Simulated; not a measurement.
input.yaml:

```yaml
crystal:
  lattice:
    - [0.0, 3.7102558191, 3.7102558191]
    - [3.7102558191, 0.0, 3.7102558191]
    - [3.7102558191, 3.7102558191, 0.0]
  atoms:
    - { symbol: Ac, position: [0.0, 0.0, 0.0] }
    - { symbol: Sb, position: [0.25, 0.25, 0.25] }
basis:
  ecutwfc: 600
  ecutrho_ratio: 5
kpoints:
  mp_grid: { grid: [6, 6, 6] }
hamiltonian:
  xc: r2scan
scf:
  occupations: { method: gaussian, width: 0.05 }
output:
  forces: true
  stress: true
  eigenvalues: true
```

The start was a prototype's sites filled with these elements, not a measured cell.

What the program printed, in part:

```
Pseudopotentials: kind: paw
Pseudopotential: Ac, paw, valence charge 21, recommended cutoff 590 eV (normal), Ac.paw
Pseudopotential: Sb, paw, valence charge 15, recommended cutoff 500 eV (meta_gga), Sb.paw
Crystal: 2 atoms, lattice volume = 102.151 Å³
Basis set: ecut = 600 eV, 3479 PW (Γ), exchange–correlation on 192×192×192 points (64 copies of the dense FFT grid, shifted against one another)
Bands: 22, of which v1, the nominal top of the filled ones, is band 18 counted from 1 (17 counted from 0)
Symmetry: 24 space group operations
Space group: F-43m (ITA 216), of the structure as read, at distance tolerance 4.7e-5 Å
k-points: 16 of 216 (time reversal used)
Initial density: superposition of atomic densities (chi_scale 0.1, normalization cell, long waves kept (reshape's long-wave potential 0.00 eV rms))
Initial wavefunctions: pseudopotential atomic-orbital guess
Functional: x = r2scan, c = r2scan; τ floored in thin density (d = 2e-4 eV/Å³)
```

SCF trace (energy estimate counted from the last row):
| iteration | ΔE (eV) | density residual (eV) |
| --- | --- | --- |
| 1 | -0.175 | 1.33e0 |
| 2 | 0.041 | 1.81e-1 |
| 3 | 0.011 | 1.84e-2 |
| 4 | 8.4e-04 | 8.67e-4 |
| 5 | 4.5e-05 | 2.65e-5 |
| 6 | 0.000 | 9.74e-7 |
| 7 | 0.000 | 5.60e-8 |

```
SCF 1 converged in 7 iterations: F = -22543.794505 eV  dr2 = 5.60e-8
SCF converged after 7 iterations
Free energy (F): -22543.794505 eV
E sigma→0 (E₀):  -22543.794505 eV
Fermi energy:    7.335677 eV
--- Per-component energies (eV) ---
  E_band       = -981.396200
  E_kinetic    = 601.737377
  E_local      = -6061.187979  (includes V_loc(G=0)·N_el)
  E_nonlocal   = 991.903496
  E_hartree    = 2383.424951
  E_xc         = -730.946754
  E_vxc        = -351.930834  (∫ρ·V_xc dr)
  E_paw        = -16276.657719  (= ΣΔE_a)
  E_vpaw       = -951.583012  (= ΣTr[D̂ρ^β])
  E_aug_tail   = 0.000647  (compensation charges beyond the density's cutoff)
  E_vtau       = 22.820215  (kinetic-family band-sum trace: ∫τ·v_τ [+ j·A + Jᵃ·Aᵃ] dr)
  E_ewald      = -3452.899558
  E_core_change = 0.831033  (= ΣΔE_core)
  E_smearing   =  0.000000  (= −TS)
--- Forces (eV/Å), atoms counted from 1 ---
  atom   1  Ac     0.00000000     0.00000000     0.00000000
  atom   2  Sb     0.00000000     0.00000000     0.00000000
--- Stress (GPa, compression-positive) ---
        1.414985       0.000000       0.000000
        0.000000       1.414985       0.000000
        0.000000       0.000000       1.414985
  P = ⅓ Tr σ = 1.4150 GPa (14.150 kbar)
```

In short (r²SCAN): pressure 1.4 GPa, gap on the mesh 1.58 eV.

It took of the order of 30 core-seconds on a shared host.

Kohn–Sham gaps of semilocal functionals lie under measured ones, often by a third or more. For elements this heavy, spin–orbit coupling would shift levels and gaps; it isn't included here.
